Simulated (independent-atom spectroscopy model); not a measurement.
Model calculation of the angle-resolved photoelectron peak ratio of a uniform film on a substrate, with effective attenuation lengths from TPP-2M inelastic mean free paths (nominal band gaps) corrected for elastic scattering by the single-scattering albedo, Dirac-Hartree-Slater cross sections, magic-angle geometry in the dipole approximation. Angles are from the surface normal. Film Hf (12.22 g/cm³) on Al₂O₃ (3.95 g/cm³), photon energy 1253.6 eV, peaks Hf 4d5/2 (film) and O 1s (substrate).

Attenuation lengths: 1.62 nm for the film peak in the film, 1.23 nm for the substrate peak in the film and 1.62 nm in the substrate.

Problem. The model is R = R∞·[1 − exp(−d/(L_f cos θ))]/exp(−d/(L_s cos θ)), with L_f and L_s the lengths of the film and substrate peaks in the film, and R∞ = 1.541 the ratio of the two bulk signals. How thick is the film?

```
emission angle (°)  film/substrate ratio
                 0                  4.45
                10                  4.59
                20                  5.06
                30                  6.01
                40                  7.93
                45                  9.62
                50                  12.3
                55                  16.8
```

Solution. d = 1.8 nm. At normal emission 1 − exp(−d/L_f) = 0.672 and exp(−d/L_s) = 0.232, which gives R ≈ 4.45.
